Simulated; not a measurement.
# MgPa₃ (antiAuCu3 structure): a workflow

Level of theory: DFT, PBEsol, scalar-relativistic, collinear spin; plane waves to 420 eV with PAW datasets, 8×8×8 k-mesh, Gaussian smearing of 0.05 eV; PAW files: the program's generated set soft_2.

The structure was built from a prototype; whether the compound forms in it isn't claimed.

Starting cell:

```
Pa Mg
1.0
     4.78151    0.00000    0.00000
     0.00000    4.78151    0.00000
     0.00000    0.00000    4.78151
Pa Mg
3 1
Direct
  0.00000 0.50000 0.50000
  0.50000 0.50000 0.00000
  0.50000 0.00000 0.50000
  0.00000 0.00000 0.00000
```

Starting moments (μB, in the order of the atoms): 2.0, 2.0, 2.0, 0.0.

The first steps of the search for zero pressure:

| run | level | k-mesh | kind | V (Å³/atom) | P (GPa) | gap on the mesh (eV) |
| --- | --- | --- | --- | --- | --- | --- |
| 1 | PBEsol | 8×8×8 | fixed cell | 27.33 | -10.6 | metal |
| 2 | PBEsol | 8×8×8 | fixed cell | 25.96 | -8.1 | metal |

**Question.** At which volume does PBEsol reach zero pressure?

**Answer.** 23.13 Å³/atom, about 15.4 % under the start.

The steps that followed:

| run | level | k-mesh | kind | V (Å³/atom) | P (GPa) | E − E(final) (meV/atom) | gap on the mesh (eV) |
| --- | --- | --- | --- | --- | --- | --- | --- |
| 3 | PBEsol | 8×8×8 | fixed cell | 24.67 | -4.9 | 25.2 | metal |
| 4 | PBEsol | 8×8×8 | fixed cell | 23.43 | -1.1 | 1.1 | metal |
| 5 | PBEsol | 8×8×8 | fixed cell | 23.13 | 0.0 | 0.0 | metal |

The cell is relaxed to zero pressure at this level.

The final structure (symmetry read at 0.01 Å). Symmetry: Pm-3m, No. 221, cubic system. Conventional cell: a = 4.523 Å, b = 4.523 Å, c = 4.523 Å, α = 90.00°, β = 90.00°, γ = 90.00°. Pa (site symmetry 4/mmm) has 8 Pa at 3.20 Å and 4 Mg at 3.20 Å as nearest neighbours. Mg (site symmetry m-3m) is surrounded by 12 Pa at 3.20 Å. (Shells end 15 % past the nearest neighbour.)

```
atom  site  symmetry       x       y       z
  Pa    3c    4/mm.m  0.0000  0.5000  0.5000
  Mg    1a      m-3m  0.0000  0.0000  0.0000
```

At the final geometry the gap, band path included, is zero (metallic) and no site carries a moment. The equation of state gives B0 = 87 GPa and B0′ = 3.7. Against the elements' standard states, run alike and uncorrected, the formation energy is 0.24 eV/atom, so this structure is unstable against them at this level. The runs in the table took roughly 4 core-minutes.

**Why it comes out so.**

The calculation's cell holds 49 valence electrons, an odd number. Without magnetic order each band takes two, so one stays part-filled and the crystal must be a metal. (Only strong correlation, outside this picture, could make a Mott insulator of it.)

For elements this heavy, spin–orbit coupling would shift levels and gaps; it isn't included here. The starting moments died out; a magnetic state reached from other starts isn't excluded.
